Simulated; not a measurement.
Formation energies at 0 K from r²SCAN in a plane-wave PAW code, against the elements in the same set-up, with no fitted corrections:

| phase | ΔH_f (eV/atom) |
|---|---|
| LaZn5, P6/mmm (La on 1a, Zn on 2c, Zn on 3g) | -0.345 |
| LaZn4, Cmcm (La on 4c, Zn on 4c, Zn on 4c, Zn on 8e) | -0.371 |
| LaZn, CsCl type | -0.327 |
| LaZn2, Imma (La on 4e, Zn on 8h) | -0.399 |

Task: Is LaZn2, Imma (La on 4e, Zn on 8h) stable against these phases and the elements?

Result: The lowest competing mixture is 0.56 LaZn4 + 0.44 LaZn (fractions of atoms) at -0.351 eV/atom, so it lies 47 meV/atom below it and is stable within this set. The full set behind this holds at least three quarters of the ordered compounds of these elements in the selection from the Crystallography Open Database that was checked; others could change the result.

Standing as an ambient phase not checked: LaZn2, Imma (La on 4e, Zn on 8h); LaZn5, P6/mmm (La on 1a, Zn on 2c, Zn on 3g); LaZn4, Cmcm (La on 4c, Zn on 4c, Zn on 4c, Zn on 8e); LaZn, CsCl type. All cells were relaxed under the symmetry of their starts (and spin orders); stability against distortions was not tested throughout. Spin–orbit coupling is left out wherever it is not named.

Potentials: the later of the program's two PAW sets.

Formation energies count from the lowest solids of the elements computed at the same level, not from gases.
